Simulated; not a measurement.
**Relaxation of In4Bi3Sb**

The calculation used DFT PBE, scalar-relativistic, plane waves, PAW. Settings: 420 eV cutoff, 6×6×6 k-mesh, Gaussian smearing of 0.10 eV, no spin polarisation.

What was changed: 1 of 4 Bi sites taken by Sb, cell and atoms relaxed.

Spin–orbit coupling is left out, which can shift energies with elements as heavy as these.

Command:

```bash
dft run input.yaml --threads 1 --pin off --max-ram 2560MiB --backend cpu --events-out ev --progress --plain --runs-dir out
```

Input:

```yaml
crystal:
  lattice:
    - [6.7994273657, 0.0, 0.0]
    - [0.0, -6.7994273657, 0.0]
    - [0.0, 0.0, -6.7994273657]
  atoms:
    - { symbol: In, position: [0.0, 1.0, 1.0] }
    - { symbol: In, position: [0.5, 0.5, 1.0] }
    - { symbol: In, position: [0.5, 1.0, 0.5] }
    - { symbol: In, position: [0.0, 0.5, 0.5] }
    - { symbol: Bi, position: [0.25, 0.25, 0.25] }
    - { symbol: Bi, position: [0.75, 0.75, 0.25] }
    - { symbol: Sb, position: [0.75, 0.25, 0.75] }
    - { symbol: Bi, position: [0.25, 0.75, 0.75] }
basis:
  ecutwfc: 420
kpoints:
  mp_grid: { grid: [6, 6, 6] }
hamiltonian:
  xc: pbe
scf:
  occupations: { method: gaussian, width: 0.1 }
output:
  forces: true
  stress: true
  eigenvalues: true
relax:
  adjacent_minimum: "off"
  f_tol: 0.015
  max_steps: 60
  cell: { stress_tol: 0.15 }
```

F is the free energy. Steps run on the plane waves of an earlier cell, but the last one, and at times one on the way, on a freshly chosen basis, so a repeated geometry can differ a little in energy.

At step 2 the energy rises: a step can overshoot before the optimiser corrects it.

Steps:

| step | F − F(1) (eV) | largest force component (eV/Å) | V (Å³/atom) | P (GPa) |
| --- | --- | --- | --- | --- |
| 1 | 0.0000 | 0.173 | 39.294 | -0.01 |
| 2 | 0.0226 | 0.251 | 39.282 | 0.02 |
| 3 | -0.0257 | 0.009 | 39.294 | -0.03 |
| 4 | -0.0257 | 0.009 | 39.294 | -0.03 |

Relaxed structure:

```cif
data_structure
_symmetry_space_group_name_H-M 'P 1'
_symmetry_Int_Tables_number 1
_cell_length_a 6.7994
_cell_length_b 6.7994
_cell_length_c 6.7994
_cell_angle_alpha 90.000
_cell_angle_beta 90.000
_cell_angle_gamma 90.000
_cell_volume 314.35
loop_
_atom_site_label
_atom_site_type_symbol
_atom_site_fract_x
_atom_site_fract_y
_atom_site_fract_z
_atom_site_occupancy
In1 In 0.99657 0.00343 0.99657 1
In2 In 0.50343 0.49657 0.99657 1
In3 In 0.50343 0.00343 0.50343 1
In4 In 0.99657 0.49657 0.50343 1
Bi1 Bi 0.25000 0.25000 0.25000 1
Bi2 Bi 0.75000 0.75000 0.25000 1
Sb1 Sb 0.75000 0.25000 0.75000 1
Bi3 Bi 0.25000 0.75000 0.75000 1
```

Symmetry: P-43m, No. 215, cubic system. Conventional cell: a = 6.799 Å, b = 6.799 Å, c = 6.799 Å, α = 90.00°, β = 90.00°, γ = 90.00°. Around In (site symmetry 3m) lie 1 Sb at 2.90 Å and 3 Bi at 2.96 Å. Around Bi (site symmetry -42m) lie 4 In at 2.96 Å. Around Sb (site symmetry -43m) lie 4 In at 2.90 Å.

The run converged. Time: 2.9 min on 1 thread of AMD EPYC 7R43 64-Core Processor (Zen 3), on a shared host, peak memory 0.75 GiB.